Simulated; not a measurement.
Input:

TiC:
```
TiC
1.0
    0.00000     2.16630     2.16630
    2.16630     0.00000     2.16630
    2.16630     2.16630     0.00000
Ti C
1 1
Cartesian
  2.16630   2.16630   2.16630
  0.00000   0.00000   0.00000
```

This is the PBE-relaxed structure.

Task: All from PBE (plane waves, PAW), unless another level is named. Estimate the electronic character.

Result: metallic (no gap).

Task: What about the density of states at the Fermi level?

Result: 0.14 states/eV per atom (mean over ±0.08 eV).

Task: Give the formation energy from the elements (no fitted shifts).

Result: -0.83 eV/atom.

Space group Fm-3m (rock salt). The PBE relaxation kept the symmetry of its start. The run is not spin-polarised. The references are the lowest solids computed at this level, not always the standard phases.

Potentials: the earlier of the program's two PAW sets.
